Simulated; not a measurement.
Relaxed candidate structures of MgB2:

A. P6/mmm (No. 191), hP6; a = b = 3.1006 Å, c = 8.0643 Å, α = β = 90.00°, γ = 120.00°; B 4h (0.333, 0.667, 0.118); Mg 2e (0.000, 0.000, 0.318)

B. Fmm2 (No. 42), oF12; a = 3.115 Å, b = 5.386 Å, c = 7.541 Å, α = β = γ = 90.00°; B 8c (0.000, 0.165, 0.462); Mg 4a (0.000, 0.000, 0.171)

C. I4/mcm (No. 140), tI12; a = 3.5303 Å, b = 3.5303 Å, c = 11.0837 Å, α = 90.00°, β = 90.00°, γ = 90.00°; B 8h (0.327, 0.173, 0.000); Mg 4b (0.000, 0.500, 0.250)

D. Pmm2 (No. 25), oP6; a = 3.0252 Å, b = 3.0694 Å, c = 6.8452 Å, α = 90.00°, β = 90.00°, γ = 90.00°; B 1a (0.000, 0.000, 0.851); Mg 1c (0.500, 0.000, 0.540); B 1b (0.000, 0.500, 0.694); Mg 1d (0.500, 0.500, 0.158); B 1d (0.500, 0.500, 0.830); B 1b (0.000, 0.500, 0.426)

E. P-62m (No. 189), hP9; a = b = 6.7833 Å, c = 3.0912 Å, α = β = 90.00°, γ = 120.00°; B 3f (0.310, 0.310, 0.000); B 3g (0.348, 0.348, 0.500); Mg 1b (0.000, 0.000, 0.500); Mg 2c (0.333, 0.667, 0.000)

**Question.** Rank these by energy per atom (lowest first), as PBE (plane waves to 420 eV, PAW, scalar-relativistic) gives it.

**Answer.** B (reference), E (+0.09 eV/atom), A (+0.15 eV/atom), D (+0.52 eV/atom), C (+0.85 eV/atom)

The lowest structure calculated, P6/mmm, hP3, AFLOW prototype AB2_hP3_191_a_d (C32, as in AlB2), is not among these; it lies 0.17 eV/atom below the lowest of them. Each run could gain symmetry but not lose that of its start, so entries can be saddle points. All of these are generated cells (placed on structure types, drawn at random, substituted or restacked) that were not matched to a known phase here. Energies are at zero temperature and pressure, without zero-point motion. Each cell has its own k-point mesh; energy differences are given only to the digits this allows. No spin polarisation in the result.
